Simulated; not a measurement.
YIn:
```
CELL_PARAMETERS angstrom
      3.76787     0.00000     0.00000
      0.00000     3.76787     0.00000
      0.00000     0.00000     3.76787
ATOMIC_POSITIONS crystal
  In 0.00000 0.00000 0.00000
  Y  0.50000 0.50000 0.50000
```

Relaxed with PBE. Special points in fractions of this cell's reciprocal vectors: Γ (0.000, 0.000, 0.000); X (0.000, 0.500, 0.000); M (0.500, 0.500, 0.000); R (0.500, 0.500, 0.500).

Problem. List the band energies nearest the Fermi level at these points for the unnamed program at the PBE level (PAW).

Solution. In eV from the Fermi level; about four levels below and three above (degenerate sets whole), none deeper than 8.9 eV; points with the same levels are listed once.

```json
[
 {"k": "Γ", "below": "-7.98 -0.31 -0.31", "above": "2.97 2.97 2.97"},
 {"k": "X", "below": "-5.68 -4.06", "above": "0.13 0.65 0.65"},
 {"k": "M", "below": "-5.18 -1.46 -1.46 -0.39", "above": "2.14 2.14 4.61"},
 {"k": "R", "below": "-2.53 -2.45 -2.45 -2.45", "above": "3.69 3.69 3.69"}
]
```

Space group Pm-3m (CsCl type). The workflow started from an entry of the Crystallography Open Database (COD). Its standing as an ambient phase is unchecked. Symmetry was held in the PBE relaxation; its stability against distortions is not shown here. No spin polarisation was allowed. Spin–orbit coupling is left out wherever it is not named.

Potentials: the later of the program's two PAW sets.
